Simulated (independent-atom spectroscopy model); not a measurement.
## X-ray fluorescence of Li₂H₂SO₅

Material: Li₂H₂SO₅, density 1.974 g/cm³ (from a DFT-relaxed cell). Calculated with the Sherman equation for a thick sample under monochromatic light: primary fluorescence only, ideal detector. Only a fixed set of main lines is modelled (Kα, Kβ; from Sc Lℓ, Lη, Lα, Lβ1-4,6,15, Lγ1-3; from Gd Mα and Mβ, which are rough), and Siegbahn partners within 80 eV are merged at their weighted mean. Lines under 1 keV or 0.3 % are left out.

Input settings:

```yaml
task: "xrf"
elements: ["Li", "H", "S", "O"]
counts: [2, 2, 1, 5]
density: 1.974   # g/cm^3
photon_energy: 12.0   # keV
incidence_angle: 45   # deg
take_off_angle: 45   # deg
```

Conditions: 12 keV photons, incidence 45°, take-off 45° from the surface.

```csv
energy (keV),assignment,relative intensity,depth (μm)
2.307,"S Kα1,2",100.0,9.8
2.464,"S Kβ1,3",7.4,12
```

The depth is the 1/e sampling depth of each line in this geometry.

No peak is listed for Li, H, O: its lines are not excited, lie outside the range or fall under the cut.
